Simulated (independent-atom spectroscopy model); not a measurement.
Simulated ion backscattering from a thin film (Rutherford cross sections with L'Ecuyer screening, mean atomic weights, no energy loss or resonances); ideal resolution, and atoms about as light as the ion give no peak. Conditions: 2 MeV ⁴He ions, scattering angle 170°.

Q: Every element of the compound shows at least one peak. Which elements are present, and in what ratio?

```
energy (keV)  relative intensity
         505                15.2
        1131               100.0
```

In this model the signal per atom, relative to the largest, is 0.152 for the peak at 505, 1.00 for the peak at 1131.

A: SiC. Assignments: 505 C, 1131 Si. Intensity over signal per atom gives C 15.2/0.152 ≈ 100, Si 100.0/1.00 ≈ 100, in the ratio 1 : 1.
